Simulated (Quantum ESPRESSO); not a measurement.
# NaBH4 (P-42₁c) under strain

```yaml
crystal:
  lattice:
    - [4.27632, 0.00000, 0.00000]
    - [0.00000, 4.27632, 0.00000]
    - [0.00000, 0.00000, 5.79883]
  atoms:
    - { symbol: Na, position: [0.50000, 0.50000, 0.50000] }
    - { symbol: Na, position: [0.00000, 0.00000, 0.00000] }
    - { symbol: B, position: [0.50000, 0.50000, 0.00000] }
    - { symbol: B, position: [0.00000, 0.00000, 0.50000] }
    - { symbol: H, position: [0.99142, 0.23321, 0.37928] }
    - { symbol: H, position: [0.23321, 0.00858, 0.62072] }
    - { symbol: H, position: [0.00858, 0.76679, 0.37928] }
    - { symbol: H, position: [0.76679, 0.99142, 0.62072] }
    - { symbol: H, position: [0.49142, 0.26679, 0.12072] }
    - { symbol: H, position: [0.73321, 0.49142, 0.87928] }
    - { symbol: H, position: [0.50858, 0.73321, 0.12072] }
    - { symbol: H, position: [0.26679, 0.50858, 0.87928] }
```
Geometry: a computed entry of the Materials Project; it was not checked against measured cells. It is NaBH4 in P-42₁c; whether this form has been observed was not checked. Stability against distortions was not tested.

Isotropic strain: all lattice vectors are scaled together, so the volume changes by about three times as much; fractional positions kept.

Method: field gradients by the PAW reconstruction of the field gradient on a scalar-relativistic PBE ground state (a modified build of Quantum ESPRESSO, JTH datasets), 30 Ha, k-mesh 5×5×4 through Γ. Values are those of the named site's first atom. Cores are frozen. Against all-electron runs on small test molecules, this scheme's |Vzz| missed by +19 % on B, −3 to +1 % on H. Na had no test against all-electron runs.

Unchanged cell: Vzz Na (a.u.) = -0.038, Vzz H (a.u.) = 0.182.

Problem. How do these values move along the path (lattice scale factor: 0.98, 1.02)?

Solution. 
| lattice scale factor | Vzz Na (a.u.) | Vzz H (a.u.) |
|---|---|---|
| 0.98 | -0.042 | 0.204 |
| 1 | -0.038 | 0.182 |
| 1.02 | -0.034 | 0.162 |
